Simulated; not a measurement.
In PBE (plane waves, PAW), IrPdN₂ in the trigonal phase (R-3m; Ir on 3b, Pd on 3a, N on 6c) relaxes to a = 3.060 Å, c = 18.193 Å. Ir has 6 nearest neighbours from 2.05 Å (octahedral); Pd has 2 nearest neighbours from 1.99 Å (linear); N has 4 nearest neighbours from 1.99 Å (tetrahedral). Against the elements it lies at 66 kJ/mol of atoms, with no fitted shifts.

Electronic character: metallic (no gap). The magnetic state found is non-magnetic (starting moments vanished).

The bulk modulus is 1970 kbar.

The start of the workflow was typed in or built on a structure type; neither database checked (COD, Materials Project) lists it. Its standing as an ambient phase is unchecked. Symmetry was held in the PBE relaxation; whether a distortion lowers the energy is not shown. The workflow began spin-polarised and lost its moments. The volume moved by 15 % from the start of the relaxation. Its formation energy is positive at this level, so the cell may be metastable or incomplete. The references are the lowest solids computed at this level, not always the standard phases (solids in place of the gases). Spin–orbit coupling is left out wherever it is not named.

Potentials: the earlier of the program's two PAW sets.
